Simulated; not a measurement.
B in space group Cmce (No. 64; B on 8f) at seven volumes, PBEsol in a plane-wave PAW code, shape and atoms relaxed at each. One row is withheld.

| V (Å³/atom) | P (GPa) |
|---|---|
| 5.736 | 30.01 |
| 5.925 | 18.61 |
| 6.115 | ? |
| 6.304 | 0.00 |
| 6.493 | -7.57 |
| 6.682 | -14.18 |
| 6.871 | -19.96 |

Question: Fit the shown pressures and predict the withheld one.

Answer: P = (3/2)B₀(x^(7/2) − x^(5/2))[1 + (3/4)(B′ − 4)(x − 1)] with x = (V₀/V)^(2/3). Least squares on the six rows gives V₀ = 6.304 Å³/atom, B₀ = 270 GPa, B′ = 3.51. At V = 6.115, x = 1.0205 and P = 8.67 GPa. The run itself gave 8.67 GPa.

The start of the workflow was typed in or built on a structure type; neither database checked (COD, Materials Project) lists it. It is not the phase usual at ambient conditions (space group No. 166). Symmetry was held in the PBEsol relaxation; of distortions, only those at the zone centre were tested.

Potentials: the earlier of the program's two PAW sets. The files were generated under PBE; for other functionals the program regenerates the frozen cores, and for LDA and PBEsol the local potential too.
